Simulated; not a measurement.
With PBEsol in a plane-wave PAW code, FeCo in the CsCl type structure (Pm-3m) relaxes to a = 2.800 Å. Against the elements it lies at -0.028 eV/atom, with no fitted shifts.

Electronic character: metallic (no gap). The magnetic state found is ferromagnetic. The net moment is 2.22 μB per atom.

An equation-of-state fit gives a bulk modulus of 216 GPa. The relaxed-ion elastic constants in GPa are C11 = 293, C12 = 181, C44 = 148. The elastic constants imply a Debye temperature near 509 K.

The PBEsol relaxation kept the symmetry of its start. Magnetic state: ferromagnetic, chosen from 5 collinear starts compared on coarse meshes (ties went to the first, and starts can fall back to one state), not a proven ground state. Textbook magnetic order: ferromagnetic. As this level gives no gap, shear constants depend on the k-mesh and smearing (Fermi–Dirac, 0.1 eV here). The references are the lowest solids computed at this level, not always the standard phases.

Potentials: the earlier of the program's two PAW sets. The files were generated under PBE; for other functionals the program regenerates the frozen cores, and for LDA and PBEsol the local potential too.
